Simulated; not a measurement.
Q: Each is relaxed and computed with PBEsol in a plane-wave PAW code. Which is the only metal?
A. TaAgO3, R-3c (Ta on 6b, Ag on 6a, O on 18e)
B. TaAs, CsCl type
C. NaTaO3, Pnma (Na on 4c, Ta on 4b, O on 8d, O on 4c)
D. Ta2O5, Cmmm (Ta on 4i, O on 4j, O on 4i, O on 2a)

A: B, TaAs, CsCl type. TaAs: metal; TaAgO3: gap 1.76 eV (indirect); Ta2O5: gap 2.16 eV (indirect); NaTaO3: gap 2.69 eV. Constructed cells (a structure type filled with these elements, in neither database checked): TaAs, CsCl type. Not the usual ambient phase: TaAs, CsCl type. Standing as an ambient phase not checked: TaAgO3, R-3c (Ta on 6b, Ag on 6a, O on 18e); Ta2O5, Cmmm (Ta on 4i, O on 4j, O on 4i, O on 2a); NaTaO3, Pnma (Na on 4c, Ta on 4b, O on 8d, O on 4c). All cells were relaxed under the symmetry of their starts (and spin orders); stability against distortions was not tested throughout. Rows with no word on spin ran without spin polarisation. Spin–orbit coupling is left out wherever it is not named.

Potentials: the later of the program's two PAW sets.
